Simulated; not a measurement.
CaSe (rock salt), relaxed and computed with several functionals (plane waves, PAW).

```csv
functional,a (Å),gap (eV),ΔH_f (eV/atom)
r²SCAN,5.935,2.52,-2.32
PBE,5.958,2.08,-2.03
LDA,[?],[?],[?]
```

### Question
What belongs in the gaps?

### Answer

- LDA, a (Å): 5.791
- LDA, gap (eV): 1.71
- LDA, ΔH_f (eV/atom): -2.11

All cells were relaxed under the symmetry of their starts (and spin orders); stability against distortions was not tested throughout. Scalar-relativistic: spin–orbit coupling is off unless named, which matters more the heavier the elements.

Potentials: the later of the program's two PAW sets.

The program is a plane-wave DFT code.

Formation energies count from the lowest solids of the elements computed at the same level, not from gases.
